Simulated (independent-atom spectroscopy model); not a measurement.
# X-ray reflectivity of PbS / C / Ir / InP

Calculated: specular X-ray reflectivity by Parratt recursion with Névot-Croce roughness and Henke factors; no beam divergence or background; θ is the grazing angle of incidence, not 2θ. Photon energy 10000 eV; layers from the top.

| layer | density (g/cm³) | thickness (nm) | roughness of its top (nm) |
| --- | --- | --- | --- |
| PbS | 7.19 | 2.67 | 0.61 |
| C | 2.09 | 41 | 0.31 |
| Ir | 21.29 | 1.98 | 0.61 |
| InP | 4.81 | substrate | 0.24 |

```csv
θ (°),log₁₀ R
0.07,-0.02
0.09,-0.02
0.11,-0.03
0.13,-0.04
0.15,-0.05
0.17,-0.08
0.19,-0.05
0.21,-0.12
0.23,-0.11
0.25,-0.16
0.27,-0.54
0.29,-0.44
0.31,-0.34
0.33,-0.67
0.35,-0.92
0.37,-0.53
0.39,-0.65
0.41,-1.25
0.43,-0.91
0.45,-0.72
0.47,-0.98
0.49,-1.51
0.51,-1.01
0.53,-0.92
0.55,-1.29
0.57,-1.63
0.59,-1.16
0.61,-1.13
0.63,-1.55
0.65,-1.75
0.67,-1.33
0.69,-1.34
0.71,-1.77
0.73,-1.89
0.75,-1.51
0.77,-1.54
0.79,-1.97
0.81,-2.04
0.83,-1.71
0.85,-1.75
```

The reflectivity stays below one half from 0.27° on. Away from its ends the grid shows 9 minima deeper than 0.02 in log₁₀ R, and log₁₀ R is -1.7 at 0.85°. Above the critical angle this step would barely resolve the fastest fringes.
